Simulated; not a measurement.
AlCl₃:
```
AlCl3
1.0
    2.92250     5.05823     0.00000
   -2.92250     5.05823     0.00000
   -1.89000     0.00000     5.68176
Al Cl
2 6
Direct
  0.16656   0.16656   0.00000
  0.83344   0.83344   0.00000
  0.78086   0.21914   0.76672
  0.21914   0.78086   0.23328
  0.92945   0.42520   0.23134
  0.07055   0.57480   0.76866
  0.42520   0.92945   0.76866
  0.57480   0.07055   0.23134
```

x, y and z are the axes in which the lattice vectors are written.

Task: Give the high-frequency dielectric tensor and the Born effective charge tensors of the independent atoms from DFPT, plane-wave PAW LDA.

Result: 
ε∞:
```
 3.44   0.00  -0.01
 0.00   3.44   0.00
-0.01   0.00   3.07
```
Z* of atom 1 (Al), rows: field, columns: displacement, in e:
```
 3.19   0.00  -0.01
 0.00   3.20   0.00
-0.01   0.00   2.17
```
Z* of atom 3 (Cl), rows: field, columns: displacement, in e:
```
-0.68   0.00  -0.19
 0.00  -1.45   0.00
-0.22   0.00  -0.71
```
Z* of atom 5 (Cl), rows: field, columns: displacement, in e:
```
-1.26   0.33   0.10
 0.33  -0.87   0.17
 0.12   0.21  -0.73
```

Space group C2/m. The workflow started from a Materials Project entry (that database holds measured and hypothetical structures alike); the Crystallography Open Database files this formula in space group No. 12, but the cells were not matched. Its standing as an ambient phase is unchecked. Symmetry was held in the LDA relaxation; phonons on a q-mesh show no instability. A crystal of weakly bound layers computed without a dispersion correction: the cell and the soft elastic constants depend strongly on that.

Potentials: the later of the program's two PAW sets.
